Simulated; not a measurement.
# CrBrO, single run

The command:

```bash
dft run input.yaml --threads 1 --pin off --max-ram 2560MiB --backend cpu --events-out ev --progress --plain --runs-dir out
```

Input:

```yaml
crystal:
  lattice:
    - [3.737384, -0.060563, 0.017486]
    - [-0.05067, 3.213103, -0.033698]
    - [0.037841, -0.087163, 8.443263]
  atoms:
    - { symbol: Cr, position: [0.232429, 0.234962, 0.105718], spin: 2.4, spin_axis: [0, 0, 1] }
    - { symbol: Cr, position: [0.746973, 0.738523, 0.895973], spin: 2.5, spin_axis: [0, 0, 1] }
    - { symbol: O, position: [0.241861, 0.76601, 0.967237] }
    - { symbol: O, position: [0.744549, 0.250352, 0.045748] }
    - { symbol: Br, position: [0.257444, 0.761736, 0.312552] }
    - { symbol: Br, position: [0.742149, 0.246592, 0.683414] }
kpoints:
  mp_grid: { grid: [5, 6, 2], shift: [0.5, 0.0, 0.0] }
magnetization:
  noncollinear: true
  spin_orbit: true
scf:
  occupations: { method: fermi_dirac }
  convergence: { dr2_threshold: 1.0e-09 }
  initial_density: { chi_scale: 0.3 }
hamiltonian:
  pseudopotentials: { kind: paw_fr }
  xc: r2scan
  hubbard:
    projectors: all-electron-ortho-atomic
    sites: [{ species: Cr, l: d, u: 7.56, j: 0.57 }]
basis:
  ecutwfc: 500
output:
  forces: true
  stress: true
  eigenvalues: true
```

Origin of the cell: a strained cell with displaced atoms, so it need not be a known compound.

The smearing width isn't typed, so it takes its default of 0.1 eV.

Output (shortened):

```
Warning: output.stress: scf.convergence.dr2_threshold = 1e-9 eV is looser than the 6e-10 eV advised for a printed stress (1e-10 eV for each atom of the cell: 6). What an SCF threshold leaves […]
Cr: projections on atomic orbitals take those of the free atom [Ne] 3s2 3p6 3d5 4s1, of charge +0.00 (hamiltonian.pseudopotentials.projection_atoms); the dataset's partial waves leave at most […]
O: projections on atomic orbitals take those of the free atom [He] 2s2 2p4, of charge +0.00 (hamiltonian.pseudopotentials.projection_atoms); the dataset's partial waves leave at most 1.5e-11 […]
Br: projections on atomic orbitals take those of the free atom [Ar 3d10] 4s2 4p5, of charge +0.00 (hamiltonian.pseudopotentials.projection_atoms); the dataset's partial waves leave at most 2. […]
Pseudopotentials: kind: paw_fr
Pseudopotential: Cr, paw_fr, valence charge 14, recommended cutoff 500 eV (meta_gga), Cr.paw#standard-fr
Pseudopotential: O, paw_fr, valence charge 6, recommended cutoff 500 eV (meta_gga), O.paw#standard-fr
Pseudopotential: Br, paw_fr, valence charge 7, recommended cutoff 500 eV (meta_gga), Br.paw#standard-fr
Functional definition: r2SCAN
  exchange = r2scan_x(k0 = k0, k1 = k1, a1 = a1)
  correlation = r2scan_c
[… 17 lines left out …]
Initial density: superposition of atomic densities (chi_scale 0.3, normalization cell, long waves kept (reshape's long-wave potential 0.25 eV rms))
Starting moments: Σ|m| = 4.9 μB on 2 of 6 sites
Functional: x = r2scan, c = r2scan; τ floored in thin density (d = 2e-4 eV/Å³)
SCF iter   1: F=—  HF=-13508.323062 eV  Δρ=5.73e-1  dr2=3.79e2  dr2_τ=2.64e0  dr2_m=1.46e0  |M|=3.31e0 ∫|m|=4.28e0 μB
SCF iter   2: F=—  HF=-13469.520165 eV  Δρ=1.32e-1  dr2=9.55e0  dr2_τ=1.94e0  dr2_m=4.03e0  |M|=6.00e0 ∫|m|=6.68e0 μB  defer=4  κ⁻¹=1.0e0(r=1)
SCF iter   3: F=—  HF=-13472.186255 eV  Δρ=7.17e-2  dr2=3.24e0  dr2_τ=7.16e-2  dr2_m=1.54e-1  |M|=6.00e0 ∫|m|=7.13e0 μB  defer=80  κ⁻¹=2.4e-3(r=2)
SCF iter   4: F=—  HF=-13474.410872 eV  Δρ=2.71e-2  dr2=7.69e-1  dr2_τ=1.43e-2  dr2_m=4.74e-2  |M|=6.00e0 ∫|m|=7.33e0 μB  defer=163
[… 18 lines left out …]
SCF iter  23: F=—  HF=-13477.302772 eV  Δρ=3.97e-6  dr2=1.79e-8  dr2_τ=2.97e-10  dr2_m=5.87e-10  |M|=6.00e0 ∫|m|=6.44e0 μB  defer=194  κ⁻¹=3.2e-4(r=8)
SCF iter  24: F=—  HF=-13477.302772 eV  Δρ=2.13e-6  dr2=7.78e-9  dr2_τ=8.40e-11  dr2_m=1.70e-10  |M|=6.00e0 ∫|m|=6.44e0 μB  defer=194  κ⁻¹=2.5e-4(r=8)
SCF iter  25: F=—  HF=-13477.302772 eV  Δρ=1.54e-6  dr2=4.25e-9  dr2_τ=4.19e-11  dr2_m=3.53e-11  |M|=6.00e0 ∫|m|=6.44e0 μB  defer=194  κ⁻¹=9.3e-5(r=8)
SCF iter  26: F=—  HF=-13477.302772 eV  Δρ=9.52e-7  dr2=2.00e-9  dr2_τ=1.54e-11  dr2_m=2.41e-11  |M|=6.00e0 ∫|m|=6.44e0 μB  defer=194  κ⁻¹=2.0e-4(r=8)
```

The run was cut off at its time limit.


Time: 10 min on 1 thread of AMD EPYC 7R43 64-Core Processor (Zen 3) (shared host), peak memory 1.8 GiB, from the program's own first density.
